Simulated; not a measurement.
Ru₃W (Cu3Au type), relaxed with r²SCAN (plane waves, PAW): a = b = c = 3.8343 Å, α = β = γ = 90.00°.

- ΔH_f (eV/atom): -0.02
- B₀ by P(V) fit (GPa): 332
- K_Hill (GPa): 333
- G_Hill (GPa): 180
- Θ_D (K): 485

Problem. The same phase is relaxed and computed with PBEsol in the same code. What are the cell and these values now?

Solution. a = 3.817 Å, b = 3.817 Å, c = 3.817 Å, α = 90.00°, β = 90.00°, γ = 90.00°.

- ΔH_f (eV/atom) = -0.03
- B₀ by P(V) fit (GPa) = 339
- K_Hill (GPa) = 340
- G_Hill (GPa) = 185
- Θ_D (K) = 491

Constructed cells (a structure type filled with these elements, in neither database checked): Ru3W, Cu3Au type. All cells were relaxed under the symmetry of their starts (and spin orders); stability against distortions was not tested throughout. Rows with no word on spin ran without spin polarisation. Spin–orbit coupling is left out wherever it is not named.

Potentials: the earlier of the program's two PAW sets. The files were generated under PBE; for other functionals the program regenerates the frozen cores, and for LDA and PBEsol the local potential too.

The program is a plane-wave DFT code.

Formation energies count from the lowest solids of the elements computed at the same level, not from gases.
